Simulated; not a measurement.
Is this Ga2S5 stable against decomposition?

Theory: DFT PBE, scalar-relativistic, plane waves, PAW. All cells share a 420 eV cutoff and Γ-centred k meshes spaced at most about 0.3 Å⁻¹ (about 0.25 or finer for metals, 2π included). No spin polarisation.

The zero of energy is the elements' standard structures at the same level; no fitted shifts are applied.

These are static total energies at zero pressure. The reference form of S is held partly by dispersion forces, which this level lacks.

The competitors are the elements and 2 reference phases of this chemical system (from databases or known types: Ga2S3, GaS), relaxed at the same level; other known phases may be missing.

The candidate was reached from: 5-connected net, bridging atoms on its edges, bridges bent.

Space group P-3m1 (No. 164). a = 7.122 Å, b = 7.122 Å, c = 5.304 Å, α = 90.00°, β = 90.00°, γ = 120.00°
```
atom  site  symmetry       x       y       z
  Ga    2d       3m. 0.3333  0.6667  0.7680
   S    2d       3m. 0.3333  0.6667  0.2600
   S    3f     .2/m. 0.0000  0.5000  0.5000
```

Q: Into what would it decompose?

A: Its formation energy is 0.140 eV/atom. The lowest competing mixture at this composition is this:

```json
{"phase": "S", "space group": "-", "source": "element", "share of atoms": "0.2857", "ΔE_f (eV/atom)": "-0.0011"}
{"phase": "Ga2S3", "space group": "Cc (No. 9)", "source": "Materials Project", "share of atoms": "0.7143", "ΔE_f (eV/atom)": "-0.671"}
```

The lowest database cell of S (-0.0011) lies slightly below the reference, hence the non-zero entry.

The mixture lies at -0.480 eV/atom, and the candidate lies 0.62 eV/atom above it. The candidate matches no cell in the subsets of the Crystallography Open Database and the Materials Project at hand. A phase this far over the hull is unlikely to be made.
